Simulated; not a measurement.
Formation energies at 0 K from DFT-r²SCAN with PAW potentials, against the elements in the same set-up, with no fitted corrections:

| phase | ΔH_f (eV/atom) |
|---|---|
| MnGe2, I4/mcm (Mn on 4a, Ge on 8h) | 0.07 |
| MnGe, P2_13 (Mn on 4a, Ge on 4a) | -0.060 |

Q: Is Mn5Ge3, P6_3/mcm (Mn on 6g, Mn on 4d, Ge on 6g) stable against these phases and the elements? Estimate its formation energy too.

A: Its ΔH_f is -0.196 eV/atom. The lowest competing mixture is 0.75 MnGe + 0.25 Mn (fractions of atoms) at -0.045 eV/atom, so it lies 151 meV/atom below it and is stable within this set. The full set behind this holds at least three quarters of the ordered compounds of these elements in the selection from the Crystallography Open Database that was checked; others could change the result.

Spin orders computed, not proven ground states: Mn5Ge3, P6_3/mcm (Mn on 6g, Mn on 4d, Ge on 6g) ferromagnetic; MnGe2, I4/mcm (Mn on 4a, Ge on 8h) ferromagnetic; MnGe, P2_13 (Mn on 4a, Ge on 4a) ferromagnetic. Standing as an ambient phase not checked: Mn5Ge3, P6_3/mcm (Mn on 6g, Mn on 4d, Ge on 6g); MnGe2, I4/mcm (Mn on 4a, Ge on 8h); MnGe, P2_13 (Mn on 4a, Ge on 4a). All cells were relaxed under the symmetry of their starts (and spin orders); stability against distortions was not tested throughout. Scalar-relativistic: spin–orbit coupling is off unless named, which matters more the heavier the elements.

Potentials: the later of the program's two PAW sets.

Formation energies count from the lowest solids of the elements computed at the same level, not from gases.

The manganese reference at this level is a Cmcm phase, not α-Mn.
